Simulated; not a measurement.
ZnGa$_{2}$Te$_{4}$:
```yaml
crystal:
  lattice:
    - [-3.00920, 3.00920, 5.95132]
    - [3.00920, -3.00920, 5.95132]
    - [3.00920, 3.00920, -5.95132]
  atoms:
    - { symbol: Zn, position: [0.00000, 0.00000, 0.00000] }
    - { symbol: Ga, position: [0.50000, 0.50000, 0.00000] }
    - { symbol: Ga, position: [0.25000, 0.75000, 0.50000] }
    - { symbol: Te, position: [0.39751, 0.89430, 0.02678] }
    - { symbol: Te, position: [0.10570, 0.13248, 0.50321] }
    - { symbol: Te, position: [0.86752, 0.37073, 0.97322] }
    - { symbol: Te, position: [0.62927, 0.60249, 0.49679] }
```

Relaxed with r²SCAN. Special points in fractions of this cell's reciprocal vectors: Γ (0.000, 0.000, 0.000); X (0.000, 0.000, 0.500); P (0.250, 0.250, 0.250); N (0.000, 0.500, 0.000); M (0.500, 0.500, -0.500); S (0.314, 0.686, -0.314); S0 (-0.314, 0.314, 0.314); R (-0.128, 0.128, 0.500); G (0.500, 0.500, -0.128).

Question: List the band energies nearest the valence-band maximum at these points for DFT-r²SCAN with PAW potentials.

Answer: In eV from the valence-band maximum; about four levels below and three above (degenerate sets whole), none deeper than 8.9 eV; points with the same levels are listed once.

```tsv
k	below	above
Γ	-2.06 -2.06 -0.06 0.00 0.00	1.56 2.07 2.49
X	-1.16 -0.65 -0.65 -0.45	1.49 1.78 3.17
P	-1.13 -1.13 -0.63 -0.60	2.07 2.09 2.81
N	-1.89 -1.44 -1.15 -0.63	2.65 2.92 3.58
M	-1.57 -1.57 -0.96 -0.96	1.49 1.57 2.48 2.48
S	-1.77 -1.57 -0.86 -0.60	1.98 2.84 3.21
R	-1.24 -0.87 -0.73 -0.66	1.80 2.09 3.58
```

Space group I-4. The first step of the workflow began from a Materials Project structure, measured or hypothetical; the Crystallography Open Database copy checked does not list it. Whether it is the stable phase at ambient conditions was not checked. The r²SCAN relaxation kept the symmetry of its start; its stability against distortions is not shown here. Spin–orbit coupling is left out wherever it is not named.

Potentials: the earlier of the program's two PAW sets.
